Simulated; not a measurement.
## A plane-wave run on ScPt

Input file of the program:

```yaml
crystal:
  lattice:
    - [3.287388, 0.0, 0.0]
    - [0.0, 3.287388, 0.0]
    - [0.0, 0.0, 3.287388]
  atoms:
    - { symbol: Sc, position: [0.5, 0.5, 0.5] }
    - { symbol: Pt, position: [0.0, 0.0, 0.0] }
  symmetry: { tolerance: 0.0003 }
kpoints:
  mp_grid: { grid: [10, 10, 10], shift: [0, 0, 0] }
  band_path:
    path:
      - [0.0, 0.0, 0.0]
      - [0.0, 0.5, 0.0]
      - [0.5, 0.5, 0.0]
      - [0.0, 0.0, 0.0]
      - [0.5, 0.5, 0.5]
      - [0.0, 0.5, 0.0]
      - [0.5, 0.5, 0.5]
      - [0.5, 0.5, 0.0]
    npoints: 8
magnetization:
  spin_polarized: false
scf:
  occupations: { method: gaussian, width: 0.1575 }
  lower_state_search: "off"
  max_iter: 200
hamiltonian:
  pseudopotentials: { kind: paw }
  xc: r2scan
basis:
  ecutwfc: 500
  fft_grid_basis: typed
output:
  forces: true
  stress: true
  eigenvalues: true
  bader: true
  populations: true
  elf: true
  write_potential: true
  volumetric_format: npy
  dos:
    e_range: [-12, 8]
    de: 0.05
    projected: { site_lists: { Pt: [Pt], Sc: [Sc] } }
checkpoint:
  read: saved_state
```

The run starts from an earlier solution of this cell. 

Excerpt of what it printed:

```
SCF iter   1: F=-14679.9960 eV  Δρ=2.83e-3  dr2=3.15e-3  dr2_τ=1.88e-3
SCF iter   2: F=-14679.9961 eV  Δρ=1.76e-3  dr2=1.79e-3  dr2_τ=3.43e-4
SCF iter   3: F=-14679.9969 eV  Δρ=1.25e-3  dr2=7.73e-4  dr2_τ=9.03e-5
SCF iter   4: F=-14679.9973 eV  Δρ=5.74e-4  dr2=1.35e-4  dr2_τ=4.85e-6
SCF iter   5: F=-14679.9974 eV  Δρ=1.37e-4  dr2=7.96e-6  dr2_τ=2.68e-7
SCF iter   6: F=-14679.9974 eV  Δρ=1.93e-5  dr2=1.71e-7  dr2_τ=3.95e-9
SCF iter   7: F=-14679.9974 eV  Δρ=1.23e-6  dr2=6.91e-10  dr2_τ=2.84e-11
Free energy (F): -14679.9974 eV
Harris-Foulkes:  -14679.9974 eV  (|F-HF|=2.78e-10)
Internal energy: -14679.9778 eV  (E = F + TS)
E sigma→0 (E₀):  -14679.9876 eV
Entropy (-TS):   -0.0196 eV (-9.781 meV/atom)
Fermi energy:    16.8833 eV
--- Per-component energies (eV) ---
  E_band       = -369.6718
  E_kinetic    = 901.4023
  E_local      = -2528.6273  (includes V_loc(G=0)·N_el)
  E_nonlocal   = 280.7706
  E_hartree    = 924.0467
  E_xc         = -352.7468
  E_vxc        = -483.4566  (∫ρ·V_xc dr)
  E_paw        = -10443.5813  (= ΣΔE_a)
  E_vpaw       = -419.5312  (= ΣTr[D̂ρ^β])
  E_aug_tail   = 0.0002  (compensation charges beyond the density's cutoff)
  E_vtau       = 31.6761  (kinetic-family band-sum trace: ∫τ·v_τ [+ j·A + Jᵃ·Aᵃ] dr)
  E_ewald      = -3460.7722
  E_core_change = -0.4700  (= ΣΔE_core)
  E_smearing   = -0.0196  (= −TS)
--- Stress (GPa, compression-positive) ---
       -0.1701       0.0000       0.0000
        0.0000      -0.1701       0.0000
        0.0000       0.0000      -0.1701
  P = ⅓ Tr σ = -0.1701 GPa (-1.701 kbar)
--- Löwdin populations: 2 sites ---
  site symbol       q [e]
     0     Sc     10.6161
     1     Pt     18.1226
  spilling = 0.0090 (of n_electrons = 29.0000)
--- Bader charges: 2 sites ---
  site symbol  charge [e]  shift [e]
     0     Sc      1.6872     0.0001
     1     Pt     -1.6872     0.0001
```

Origin: a known structure type with other elements, at an estimated volume, so it need not be a known compound. Caveats: wide smearing.

Run time: the run behind this (2 atoms in its input) took 13 s on one thread (processor not recorded). The program was a development build.
